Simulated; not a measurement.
According to DFT-LDA with PAW potentials, TaS₂ in the trigonal phase (R3m; Ta on 3a, S on 3a, S on 3a) relaxes to a = 3.270 Å, c = 17.733 Å. Ta has 6 nearest neighbours from 2.44 Å (trigonal prismatic); S on 3a has 3 nearest neighbours from 2.45 Å (trigonal pyramidal); S on 3a has 3 nearest neighbours from 2.44 Å (trigonal pyramidal). Against the elements it lies at -1.15 eV/atom, with no fitted shifts.

Electronic character: metallic (no gap).

The bulk modulus is 40.7 GPa. Bader charges are Ta +1.64, S -0.82 e.

The first step of the workflow began from a Materials Project structure, measured or hypothetical; the Crystallography Open Database copy checked does not list it. It is not the phase usual at ambient conditions (space group No. 164). Symmetry was held in the LDA relaxation; whether a distortion lowers the energy is not shown. The run is not spin-polarised. A crystal of weakly bound layers computed without a dispersion correction: the cell and the soft elastic constants depend strongly on that. With an odd number of electrons in the cell and no spin polarisation, the count alone makes it a metal. The references are the lowest solids computed at this level, not always the standard phases. Scalar-relativistic: spin–orbit coupling is off unless named, which matters more the heavier the elements.

Potentials: the later of the program's two PAW sets.
